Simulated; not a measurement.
## Data sheet: LaWN₃ (DFT)

LaWN3:
```yaml
crystal:
  lattice:
    - [3.93347, 0.00000, 0.00000]
    - [0.00000, 3.93347, 0.00000]
    - [0.00000, 0.00000, 4.13844]
  atoms:
    - { symbol: La, position: [0.50000, 0.50000, 0.30697] }
    - { symbol: W, position: [0.00000, 0.00000, 0.78442] }
    - { symbol: N, position: [0.00000, 0.50000, 0.70918] }
    - { symbol: N, position: [0.50000, 0.00000, 0.70918] }
    - { symbol: N, position: [0.00000, 0.00000, 0.22651] }
```

Space group P4mm (No. 99); conventional cell a = b = 3.933 Å, c = 4.138 Å, α = β = γ = 90.00°.

Method: PBEsol (plane waves, PAW). Geometry: relaxed at this level of theory. Other levels are named where they apply.

### Cell and energy

```
Property                                                              Value
-----------------------------------------------------  --------------------
Volume per atom                                                    12.81 Å³
Density                                                          9.46 g/cm³
Formation energy from the elements (no fitted shifts)  -108 kJ/mol of atoms
```

### Electronic structure

```
Property                                                                    Result
------------------------------------  --------------------------------------------
Electronic character                                             metallic (no gap)
Density of states at the Fermi level  0.11 states/eV per atom (mean over ±0.08 eV)
Gap with spin–orbit coupling                                       none (metallic)
```

### Phonons

```
Item                                           Result
-----------------------------  ----------------------
Highest zone-centre frequency               762 cm^-1
Zone-centre stability          no imaginary mode at Γ
```

The workflow started from a Materials Project entry (that database holds measured and hypothetical structures alike); the Crystallography Open Database copy checked does not list it. Whether it is the stable phase at ambient conditions was not checked. The cell was relaxed with PBEsol under the symmetry of its start. No spin polarisation was allowed. As this level gives no gap, phonon frequencies hold no LO–TO term and depend on the k-mesh and smearing (Fermi–Dirac, 0.1 eV here). The references are the lowest solids computed at this level, not always the standard phases (solids in place of the gases). Spin–orbit coupling is left out wherever it is not named.

Potentials: the later of the program's two PAW sets.
